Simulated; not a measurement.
TiBe$_{12}$ (space group I4/mmm)

```cif
data_Be12Ti
_chemical_formula_sum 'Ti1 Be12'
_space_group_name_H-M_alt 'P 1'
_space_group_IT_number 1
_cell_length_a 5.55811
_cell_length_b 5.55811
_cell_length_c 5.55811
_cell_angle_alpha 97.922
_cell_angle_beta 97.922
_cell_angle_gamma 136.415
loop_
_space_group_symop_operation_xyz
  'x, y, z'
loop_
_atom_site_label
_atom_site_type_symbol
_atom_site_fract_x
_atom_site_fract_y
_atom_site_fract_z
_atom_site_occupancy
Ti1 Ti 0.00000 0.00000 0.00000 1
Be1 Be 0.00000 0.00000 0.50000 1
Be2 Be 0.00000 0.50000 0.00000 1
Be3 Be 0.50000 0.50000 0.50000 1
Be4 Be 0.50000 0.00000 0.00000 1
Be5 Be 0.35107 0.00000 0.35107 1
Be6 Be 0.64893 0.00000 0.64893 1
Be7 Be 0.00000 0.64893 0.64893 1
Be8 Be 0.00000 0.35107 0.35107 1
Be9 Be 0.28299 0.50000 0.78299 1
Be10 Be 0.71701 0.50000 0.21701 1
Be11 Be 0.50000 0.71701 0.21701 1
Be12 Be 0.50000 0.28299 0.78299 1
```

Equation-of-state scan: isotropic scaling of the cell above, V₀ being its volume. The atoms relax within the cell's symmetry.

Computed with PBEsol (plane waves to 420 eV, PAW, scalar-relativistic). k mesh 10×10×10 (Γ-centred), Fermi-Dirac smearing 0.05 eV. The energy includes the smearing's −TS. With the shape held, the modulus is that of even scaling; a crystal free to change shape is softer. This structure of TiBe12 comes from the Materials Project and wasn't matched to a measured cell, so whether it has been observed is unchecked. TiBe12 is run without spin polarisation. TiBe12 was relaxed with its symmetry unable to fall. ΔE is measured from the relaxed starting cell. The last digit holds for this mesh only.

```
V (Å³/atom)  ΔE (meV/atom)
-----------  -------------
7.102                112.0
7.441                 58.8
7.779                 24.5
8.117                  5.7
8.455                  0.0
8.794                  5.1
9.132                 19.4
9.470                 41.3
9.808                 69.5
```

What is the fitted pressure derivative B₀′?

3.5.

What bulk modulus at fixed cell shape B₀ follows from a third-order Birch-Murnaghan fit?

129 GPa.

(A scan under strain: stresses follow from slopes of the energy per volume, elastic moduli from its curvatures.)
